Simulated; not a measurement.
Input and command of a plane-wave DFT calculation:

```yaml
crystal:
  lattice:
    - [-6.2031258335, 0.0, 0.0]
    - [0.0, -6.2031258335, 0.0]
    - [1.5507814584, 1.5507814584, 7.179788343]
  atoms:
    - { symbol: Al, position: [0.993008094, 0.9977542128, 0.0024593647] }
    - { symbol: Al, position: [0.5021242008, 0.997486989, 0.997102767] }
    - { symbol: Al, position: [0.9970244302, 0.4983577227, 0.0041579476] }
    - { symbol: Al, position: [0.5079843797, 0.500034317, 0.0021383142] }
    - { symbol: Al, position: [0.40404755, 0.4035788677, 0.610503858] }
    - { symbol: Al, position: [0.9089879001, 0.4050233156, 0.614244608] }
    - { symbol: Al, position: [0.4072586029, 0.9060040693, 0.6078031004] }
    - { symbol: Al, position: [0.9059360511, 0.9004586216, 0.6111132214] }
    - { symbol: Al, position: [0.0992113916, 0.0987914783, 0.3854650504] }
    - { symbol: Al, position: [0.5955272286, 0.1056580383, 0.3878768746] }
    - { symbol: Al, position: [0.0952677016, 0.5971834784, 0.3917882365] }
    - { symbol: Al, position: [0.5987681407, 0.5975714016, 0.3886564081] }
    - { symbol: Ru, position: [0.3034437908, 0.3014493648, 0.2103625302] }
    - { symbol: Ru, position: [0.8040622379, 0.2997074684, 0.2116923619] }
    - { symbol: Ru, position: [0.3056217853, 0.8098613016, 0.2171583912] }
    - { symbol: Ru, position: [0.7996097257, 0.8024936919, 0.2093161133] }
    - { symbol: Ru, position: [0.1984080997, 0.6923080655, 0.7865305556] }
    - { symbol: Ru, position: [0.7024037374, 0.2054618622, 0.7924573049] }
    - { symbol: Ru, position: [0.1898258812, 0.1893232794, 0.7834452643] }
  symmetry: { detect: false }
basis:
  ecutwfc: 420
kpoints:
  mp_grid: { grid: [2, 2, 2], shift: [0.5, 0.5, 0.5] }
hamiltonian:
  xc: pbe
scf:
  occupations: { method: gaussian, width: 0.1 }
  lower_state_search: "off"
output:
  forces: true
  stress: true
  eigenvalues: true
relax:
  adjacent_minimum: "off"
  f_tol: 0.04
  max_steps: 50
  cell: { stress_tol: 0.3 }
```

```bash
dft run input.yaml --threads 4 --pin off --max-ram 9216MiB --backend cpu --events-out ev --progress --plain --runs-dir out
```

Processor: AMD EPYC 9R45 96-Core Processor (Zen 5), 4 threads, on a host shared with other jobs.

Question: Estimate time, memory and problem size.

Answer: About 8 s on 4 threads of AMD EPYC 9R45 96-Core Processor (Zen 5), on a shared host, peak memory 0.84 GiB. It solves 93 bands at 4 k points (the mesh reduced by symmetry) with about 5385 plane waves (on the last cell), in 32 SCF iterations over 5 ionic steps.
